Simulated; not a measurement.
According to PBE (plane waves, PAW), C in the cubic phase (Fd-3m; C on 32e) relaxes to a = 7.514 Å.

The Kohn–Sham gap is 2.28 eV (direct). The valence maximum lies at Γ and the conduction minimum at Γ.

The bulk modulus is 159 GPa.

The start of the workflow was typed in or built on a structure type. Its sites differ from those of the usual phase in this space group: another stacking or structure type. The PBE relaxation kept the symmetry of its start; its stability against distortions is not shown here.

Potentials: the earlier of the program's two PAW sets.
